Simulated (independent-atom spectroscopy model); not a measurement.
# NaNdFeWO₆: X-ray fluorescence

Material: NaNdFeWO₆, density 6.618 g/cm³ (from a DFT-relaxed cell). Calculated with the Sherman equation for a thick sample under monochromatic light: primary fluorescence only, ideal detector. Only a fixed set of main lines is modelled (Kα, Kβ; from Sc Lℓ, Lη, Lα, Lβ1-4,6,15, Lγ1-3; from Gd Mα and Mβ, which are rough), and Siegbahn partners within 80 eV are merged at their weighted mean. Lines under 1 keV or 0.3 % are left out.

Input settings:

```yaml
task: "xrf"
elements: ["Na", "Nd", "Fe", "W", "O"]
counts: [1, 1, 1, 1, 6]
density: 6.618   # g/cm^3
photon_energy: 30.0   # keV
incidence_angle: 45   # deg
take_off_angle: 45   # deg
```

Conditions: 30 keV photons, incidence 45°, take-off 45° from the surface.

```csv
energy (keV),assignment,relative intensity,depth (μm)
1.773,"W Mα1,2",1.8,0.52
1.834,W Mβ,0.58,0.50
4.633,Nd Lℓ,0.41,2.7
5.228,"Nd Lα1,2",13.8,3.6
5.722,Nd Lβ1,10.5,4.4
5.723,Nd Lβ4,2.9,4.4
5.829,Nd Lβ3,4.5,4.6
6.090,"Nd Lβ2,15",3.3,5.2
6.400,"Fe Kα1,2",27.5,4.0
6.604,Nd Lγ1,1.7,4.3
6.894,"Nd Lγ2,3",1.6,4.1
7.058,"Fe Kβ1,3",4.0,4.3
7.387,W Lℓ,3.5,3.8
8.391,"W Lα1,2",100.0,5.2
8.724,W Lη,2.1,5.7
9.525,W Lβ4,17.5,7.1
9.612,W Lβ6,1.5,7.2
9.672,W Lβ1,97.7,7.3
9.819,W Lβ3,23.5,7.6
9.960,"W Lβ2,15",26.6,7.8
11.285,W Lγ1,18.8,7.6
11.646,"W Lγ2,3",9.9,7.0
```

The depth is the 1/e sampling depth of each line in this geometry.

No peak is listed for Na, O: its lines are not excited, lie outside the range or fall under the cut.
